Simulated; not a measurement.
ZrSiO₄ (zircon type, space group I4_1/amd)

```
CELL_PARAMETERS angstrom
     -3.31185     3.31185     2.99429
      3.31185    -3.31185     2.99429
      3.31185     3.31185    -2.99429
ATOMIC_POSITIONS crystal
  O  0.13688 0.32091 0.81597
  O  0.61312 0.92909 0.68403
  O  0.24507 0.92909 0.31597
  O  0.50493 0.32091 0.18403
  O  0.67909 0.86312 0.18403
  O  0.07091 0.75493 0.68403
  O  0.07091 0.38688 0.31597
  O  0.67909 0.49507 0.81597
  Si 0.50000 0.50000 0.00000
  Si 0.25000 0.75000 0.50000
  Zr 0.75000 0.25000 0.50000
  Zr 0.00000 0.00000 0.00000
```

The volume is varied about the relaxed value V₀ at fixed cell shape. The atoms relax within the cell's symmetry.

Level of theory: r2SCAN (plane waves to 500 eV, PAW, scalar-relativistic). k mesh 6×6×6 (Γ-centred), Fermi-Dirac smearing 0.05 eV. Stress and pressure are positive under compression. ZrSiO4 is run without spin polarisation. ZrSiO4 was relaxed with its symmetry unable to fall.

| V/V₀ | P (GPa) |
|---|---|
| 0.840 | 58.4 |
| 0.867 | 44.8 |
| 0.893 | (withheld) |
| 0.920 | 23.0 |
| 0.947 | 14.2 |
| 0.973 | (withheld) |
| 1.000 | 0.0 |
| 1.027 | -5.7 |
| 1.053 | (withheld) |
| 1.080 | -14.8 |
| 1.107 | -18.5 |
| 1.133 | -21.6 |
| 1.160 | -24.3 |

Complete the blanks.


- 0.893, P (GPa): 33.1
- 0.973, P (GPa): 6.6
- 1.053, P (GPa): -10.6

(A scan under strain: stresses follow from slopes of the energy per volume, elastic moduli from its curvatures.)
